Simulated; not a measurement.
## O: computed property card

O:
```
CELL_PARAMETERS angstrom
      3.23551     1.89987     0.00000
     -3.23551     1.89987     0.00000
     -2.89990     0.00000     4.14831
ATOMIC_POSITIONS crystal
  O  0.01556 0.98444 0.12983
  O  0.98444 0.01556 0.87017
```
The run started spin-polarised and ended ferromagnetic.

Space group C2/m (No. 12), α-O2; conventional cell a = 6.471 Å, b = 3.800 Å, c = 5.061 Å, α = γ = 90.00°, β = 124.96°.

Method: plane-wave PAW PBEsol. Structure relaxed to zero pressure with the same functional. Other levels are named where they apply.

Cell and energy:

```json
{
  "volume_per_atom": "25.50 Å³",
  "density": "1.04 g/cm³"
}
```

Electronic structure:

```json
{
 "band_gap": "1.84 eV (indirect)",
 "valence_band_maximum": "at Y2 (k = 0.500, 0.500, 0.000)",
 "conduction_band_minimum": "at L2 (k = 0.000, 0.500, 0.500) (2 equivalent valleys)",
 "smallest_direct_gap_on_the_standard_path": "1.96 eV"
}
```

Magnetism:

```json
{
  "magnetic_order": "ferromagnetic",
  "net_moment": "1.00 μB per atom"
}
```

The PBEsol relaxation kept the symmetry of its start. The final state is ferromagnetic, chosen from 5 collinear starts compared on coarse meshes (ties went to the first, and starts can fall back to one state), not a proven ground state: one antiferromagnetic start, in a doubled cell, ended marginally lower in energy. Textbook magnetic order: antiferromagnetic. The substance is a gas or liquid at ambient conditions; this is its low-temperature solid. No Hubbard U is applied. A crystal of weakly bound molecules computed without a dispersion correction: the cell and the soft elastic constants depend strongly on that.

Potentials: the later of the program's two PAW sets.
